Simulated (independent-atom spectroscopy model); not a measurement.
## X-ray reflectivity of Ni / GaAs

Model calculation of the specular X-ray reflectivity by Parratt recursion with Névot-Croce roughness and Henke factors; no beam divergence or background; θ is the grazing angle of incidence, not 2θ. Photon energy 10000 eV; layers from the top.

```
layer  density (g/cm³)  thickness (nm)  roughness of its top (nm)
   Ni                8            40.8                        0.4
 GaAs             5.32       substrate                       0.64
```

```
θ (°)  log₁₀ R
 0.07    -0.02
 0.09    -0.03
 0.11    -0.03
 0.13    -0.04
 0.15    -0.05
 0.17    -0.06
 0.19    -0.07
 0.21    -0.08
 0.23    -0.10
 0.25    -0.12
 0.27    -0.15
 0.29    -0.19
 0.31    -0.30
 0.33    -0.55
 0.35    -0.78
 0.37    -1.02
 0.39    -1.09
 0.41    -1.40
 0.43    -1.39
 0.45    -1.47
 0.47    -1.80
 0.49    -1.75
 0.51    -1.73
 0.53    -2.03
 0.55    -2.14
 0.57    -1.98
 0.59    -2.11
 0.61    -2.44
 0.63    -2.35
 0.65    -2.24
 0.67    -2.45
 0.69    -2.73
 0.71    -2.56
 0.73    -2.49
 0.75    -2.73
 0.77    -2.97
 0.79    -2.77
 0.81    -2.72
 0.83    -2.95
 0.85    -3.18
 0.87    -2.99
 0.89    -2.92
 0.91    -3.14
 0.93    -3.38
 0.95    -3.20
 0.97    -3.12
 0.99    -3.30
 1.01    -3.56
 1.03    -3.42
 1.05    -3.30
```

The reflectivity stays below one half from 0.31° on. Away from its ends the grid shows 8 minima deeper than 0.02 in log₁₀ R, and log₁₀ R is -3.3 at 1.05°.
